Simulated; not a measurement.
The cell whose phonons are given is a generated cell of TiSi2: the first start was made by placing the elements on the sites of a structure type, and the end was not matched to a known phase here, so it may be hypothetical. Known forms of TiSi2 include space group No. 63, 70.

Phonons of a relaxed structure of TiSi2 by density-functional perturbation theory (low response-accuracy setting, no LO–TO term) at Γ and zone-boundary points with q components 0 or ½ of the primitive reciprocal vectors. Level of theory: r2SCAN (plane waves to 500 eV, PAW, scalar-relativistic). Γ-centred k-mesh 12×12×18, Fermi–Dirac smearing 0.05 eV. The values are rounded to 5 cm⁻¹; in metals and narrow-gap cells they move by 10 % and more with mesh and smearing.

```
TiSi2
1.0
    4.39648     0.00000     0.00000
    0.00000     4.39648     0.00000
    0.00000     0.00000     2.66341
Si Ti
2 1
Direct
  0.50000   0.00000   0.00000
  0.00000   0.50000   0.00000
  0.00000   0.00000   0.50000
```

Space group P4/mmm (No. 123).

```tsv
q	wavenumbers (cm⁻¹; i marks imaginary)
Γ	0 (×3), 110 (×2), 255, 285, 415 (×2)
X (½, 0, 0)	40i, 90, 105, 115, 225, 265, 300, 355, 415
M (½, ½, 0)	90, 95, 185, 225 (×2), 295 (×2), 345 (×2)
Z (0, 0, ½)	120 (×2), 200, 225, 260 (×2), 370, 380 (×2)
```

It is dynamically unstable: imaginary modes at X (½, 0, 0) (40i cm⁻¹).

Following the mode at X (½, 0, 0): The pattern moves Si by 1.00, Ti by 0.97 (largest amplitude of each element, relative to the largest of all) and lowers the symmetry to Pmma (No. 51) in a cell of 6 atoms. On relaxation it does not go back: it reaches Pmma (No. 51), 0.05 eV/atom below the parent; volume -1.4 %.

Space group Pmma (No. 51); a = 8.3591 Å, b = 2.6276 Å, c = 4.6229 Å, α = β = γ = 90.00°

```
atom  site  symmetry       x       y       z
----  ----  --------  ------  ------  ------
Si      2a     .2/m.  0.0000  0.0000  0.0000
Si      2e       mm2  0.2500  0.0000  0.6869
Ti      2f       mm2  0.2500  0.5000  0.1986
```

No spin polarisation in the result.
